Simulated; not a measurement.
Input file for the program:

Input:
```yaml
crystal:
  lattice:
    - [0.0, 3.3529142737, 3.3529142737]
    - [3.3529142737, 0.0, 3.3529142737]
    - [3.3529142737, 3.3529142737, 0.0]
  atoms:
    - { symbol: Sr, position: [0.0, 0.0, 0.0] }
    - { symbol: Te, position: [0.5, 0.5, 0.5] }
kpoints:
  mp_grid: { grid: [7, 7, 7] }
  band_path:
    path:
      - [[0.0, 0.0, 0.0], [0.5, 0.0, 0.5], [0.625, 0.25, 0.625]]  # Γ-X-U
      - [[0.375, 0.375, 0.75], [0.0, 0.0, 0.0], [0.5, 0.5, 0.5], [0.5, 0.25, 0.75], [0.5, 0.0, 0.5]]  # K-Γ-L-W-X
      - [VBM, CBM]
    npoints: 18
hamiltonian:
  xc: r2scan
  pseudopotentials: { kind: paw }
scf:
  n_extra_bands: 8
  convergence: { dr2_threshold: 0.0000000001 }
  occupations: { method: fixed }
checkpoint: { write: static.run }
output:
  forces: true
  stress: true
  eigenvalues: true
  cutoff_correction: 700 eV
  dos:
    e_range: [-15.0, 12.0]
    de: 0.05
    nscf_kmesh: { grid: [11, 11, 11] }
    projected: { site_lists: { cell: [Sr, Te] } }
```

Output (shortened):

```
Pseudopotential: Sr, paw, valence charge 10
Pseudopotential: Te, paw, valence charge 16
Functional definition: r2SCAN
Crystal: 2 atoms, lattice volume = 75.387 Å³
Basis set: ecut = 500 eV, 1917 PW (Γ), exchange–correlation on 144×144×144 points (64 copies of the dense FFT grid, shifted against one another)
Bands: 21, of which v1, the nominal top of the filled ones, is band 13 counted from 1 (12 counted from 0)
Symmetry: 48 space group operations
Space group: Fm-3m (ITA 225), of the structure as read, at distance tolerance 4.2e-5 Å
k-points: 20 of 343
SCF iter   1: F=—  HF=-10553.989657 eV  |F-HF|=—  |Δ(HF+E_count)|=         —  Δρ=2.61e-3  dr2=7.34e-3  dr2_τ=5.00e-3  ethr=1.77e-3  ⟨swp⟩=6.0  Hψ=2047  notcnv=0  defer=107
preconditioner: auto → none
SCF iter   2: F=—  HF=-10554.025706 eV  |F-HF|=—  |Δ(HF+E_count)|=   3.60e-2  Δρ=1.48e-3  dr2=8.92e-4  dr2_τ=2.10e-4  ethr=2.82e-5  ⟨swp⟩=3.1  Hψ=928  notcnv=0  defer=115
SCF iter   3: F=—  HF=-10554.026204 eV  |F-HF|=—  |Δ(HF+E_count)|=   4.97e-4  Δρ=5.17e-4  dr2=9.45e-5  dr2_τ=9.40e-6  ethr=3.43e-6  ⟨swp⟩=2.0  Hψ=663  notcnv=0  defer=115
SCF iter   4: F=—  HF=-10554.026278 eV  |F-HF|=—  |Δ(HF+E_count)|=   7.42e-5  Δρ=8.35e-5  dr2=5.74e-6  dr2_τ=1.12e-7  ethr=3.64e-7  ⟨swp⟩=2.0  Hψ=455  notcnv=0  defer=113
SCF iter   5: F=—  HF=-10554.026270 eV  |F-HF|=—  |Δ(HF+E_count)|=   7.80e-6  Δρ=1.60e-5  dr2=8.17e-8  dr2_τ=1.06e-8  ethr=2.21e-8  ⟨swp⟩=3.0  Hψ=629  notcnv=0  defer=86
SCF iter   6: F=—  HF=-10554.026273 eV  |F-HF|=—  |Δ(HF+E_count)|=   2.63e-6  Δρ=1.66e-6  dr2=8.90e-10  dr2_τ=2.69e-10  ethr=3.14e-10  ⟨swp⟩=2.0  Hψ=495  notcnv=0  defer=48
SCF iter   7: F=-10554.026273 eV  HF=-10554.026273 eV  |F-HF|=3.64e-12  |Δ(HF+E_count)|=  4.17e-10  Δρ=2.30e-7  dr2=4.13e-11  dr2_τ=6.28e-12  ethr=1.00e-12  ⟨swp⟩=14.5  Hψ=3163  notcnv=0
SCF 1 converged in 7 iterations: F = -10554.026273 eV  dr2 = 4.13e-11
NSCF: frozen V_eff on 16 k-points
NSCF: frozen V_eff on 16 k-points
NSCF: frozen V_eff on 14 k-points
NSCF: frozen V_eff on 5 k-points
NSCF: frozen V_eff on 5 k-points
NSCF: frozen V_eff on 5 k-points
NSCF: frozen V_eff on 5 k-points
NSCF: frozen V_eff on 3 k-points
NSCF: frozen V_eff on 129 k-points
NSCF: frozen V_eff on 56 k-points
SCF converged after 7 iterations
Free energy (F): -10554.026273 eV
Harris-Foulkes:  -10554.026273 eV  (|F-HF|=3.64e-12)
Internal energy: -10554.026273 eV  (E = F + TS)
E sigma→0 (E₀):  -10554.026273 eV
Estimated correction to a cutoff of 700 eV: -0.001634 eV
Fermi energy:    6.259836 eV
--- Per-component energies (eV) ---
  E_band       = -397.498031
  E_kinetic    = 425.954904
  E_local      = -2118.052830  (includes V_loc(G=0)·N_el)
  E_nonlocal   = -108.684833
  E_hartree    = 1055.834334
  E_xc         = -279.514663
  E_vxc        = -289.993876  (∫ρ·V_xc dr)
  E_paw        = -7402.848916  (= ΣΔE_a)
  E_vpaw       = -434.478140  (= ΣTr[D̂ρ^β])
  E_aug_tail   = -0.000038  (compensation charges beyond the density's cutoff)
  E_vtau       = 16.088051  (kinetic-family band-sum trace: ∫τ·v_τ [+ j·A + Jᵃ·Aᵃ] dr)
  E_ewald      = -2126.853049
  E_core_change = 0.138819  (= ΣΔE_core)
  E_smearing   =  0.000000  (= −TS)
  E_closure    = 0.000000  (closes the sum)
  Σ components = -10554.026273   (vs F -10554.026273, Δ=0.00e0)
  [band-id]    e_kinetic+e_local+e_nonlocal+2·e_hartree+e_vxc+e_vpaw+e_augmentation_tail+e_vtau = -397.498094   (vs E_band -397.498031, Δ=-6.29e-5)
--- Forces (eV/Å), atoms counted from 1 ---
  atom   1  Sr     0.00000000     0.00000000     0.00000000
  atom   2  Te     0.00000000     0.00000000     0.00000000
  max |Σ_I F_I| component: 0.0 eV/Å
--- Stress (GPa, compression-positive) ---
        0.003532       0.000000       0.000000
        0.000000       0.003532       0.000000
        0.000000       0.000000       0.003532
  P = ⅓ Tr σ = 0.0035 GPa (0.035 kbar)
--- Band table (eV; the first three rows and the last of 20) ---
  k-point 0: bands = ["-29.5697", "-29.5302", "-29.5302", "-29.5171", "-29.5171", "-29.5171", "-10.9341", "-10.9341", "-10.9341", "-3.9425", "6.2598", "6.2598", "6.2598", "9.7822", "10.0332", "10.0332", "10.0332", "10.7141", "10.7141", "14.3497", "18.9071"]
  k-point 1: bands = ["-29.5690", "-29.5302", "-29.5302", "-29.5171", "-29.5171", "-29.5171", "-10.9572", "-10.9348", "-10.9348", "-3.8335", "5.5000", "6.0001", "6.0001", "9.9466", "10.3049", "10.3049", "10.7956", "11.2336", "11.2336", "15.0047", "16.9372"]
  k-point 2: bands = ["-29.5673", "-29.5302", "-29.5302", "-29.5170", "-29.5170", "-29.5170", "-11.0078", "-10.9364", "-10.9364", "-3.5740", "4.3387", "5.5420", "5.5420", "10.0751", "10.9915", "10.9915", "12.3021", "12.4943", "12.4943", "15.0153", "15.8607"]
  k-point 19: bands = ["-29.5996", "-29.5301", "-29.5170", "-29.5168", "-29.5166", "-29.4948", "-10.9959", "-10.9923", "-10.9617", "-3.3848", "4.5030", "4.6362", "5.0919", "10.2205", "11.2066", "11.5710", "12.6244", "12.8480", "13.9695", "15.3293", "15.3708"]
```

Cost: roughly 20 core-seconds on shared cores.

The cell was relaxed with r²SCAN under the symmetry of its start. Scalar-relativistic: spin–orbit coupling is off unless named, which matters more the heavier the elements.

Potentials: the later of the program's two PAW sets.

The program is a plane-wave DFT code.
